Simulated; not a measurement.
BeAlNO (P3m1), relaxed with r²SCAN (plane waves, PAW): a = b = 2.9798 Å, c = 4.6503 Å, α = β = 90.00°, γ = 120.00°.

gap (eV): 5.21
ΔH_f (eV/atom): -2.12
B₀ by P(V) fit (GPa): 201
K_Hill (GPa): 201
G_Hill (GPa): 113
electron conductivity mass (mₑ): 0.42
Θ_D (K): 968

**Question.** The same phase is relaxed and computed with PBEsol in the same code. What are the cell and these values now?

**Answer.** a = b = 2.9843 Å, c = 4.6520 Å, α = β = 90.00°, γ = 120.00°.

- gap (eV): 4.38
- ΔH_f (eV/atom): -1.96
- B₀ by P(V) fit (GPa): 193
- K_Hill (GPa): 193
- G_Hill (GPa): 106
- electron conductivity mass (mₑ): 0.41
- Θ_D (K): 940

Typed or built starts, not in the databases checked: BeAlNO, P3m1 (Al on 1b, Be on 1c, O on 1b, N on 1c). All cells were relaxed under the symmetry of their starts (and spin orders); stability against distortions was not tested throughout.

Potentials: the earlier of the program's two PAW sets. The files were generated under PBE; for other functionals the program regenerates the frozen cores, and for LDA and PBEsol the local potential too.

The program is a plane-wave DFT code.

Formation energies count from the lowest solids of the elements computed at the same level, not from gases.
